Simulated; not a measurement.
The relaxed structure here is a generated cell of SiSe2: the first start was made by a random draw of sites in a space group, and the end was not matched to a known phase here, so it may be hypothetical.

The end point of a relaxation of SiSe2. These are PBEsol (plane waves to 420 eV, PAW, scalar-relativistic) values and carry that method's errors.

```xyz
9
Lattice="-4.7045 4.7045 4.7045 4.7045 -4.7045 4.7045 4.7045 4.7045 -4.7045" Properties=species:S:1:pos:R:3 pbc="T T T"
Se     2.3522     4.7045     0.0000
Se     2.3522     0.0000     4.7045
Se     0.0000     2.3522     4.7045
Se     4.7045     2.3522     0.0000
Se     4.7045     0.0000     2.3522
Se     0.0000     4.7045     2.3522
Si     4.7045     0.0000     0.0000
Si     0.0000     4.7045     0.0000
Si     0.0000     0.0000     4.7045
```

Task: Determine the symmetry and give the standard cell with its independent sites.

Result: Space group Im-3m (No. 229); a = b = c = 9.409 Å, α = β = γ = 90.00°

| atom | site | symmetry | x | y | z |
|---|---|---|---|---|---|
| Se | 12d | -4m.2 | 0.0000 | 0.2500 | 0.5000 |
| Si | 6b | 4/mm.m | 0.0000 | 0.0000 | 0.5000 |

Task: Give the shortest distances between elements (the closest pairs, up to four, under 3.6 Å).

Result: Se–Si 2.35 Å; Se–Se 3.33 Å.

The volume per atom is 46.28 Å³. The band gap comes out as no gap (metallic) and the density of states at the Fermi level is about 0.81 states/eV/atom (0.05 eV Fermi–Dirac broadening, 7×7×7 k-mesh).

The run was made without spin polarisation, so a magnetic state was not tested.

The run could not lose the symmetry of its start, so the end can be a saddle point.
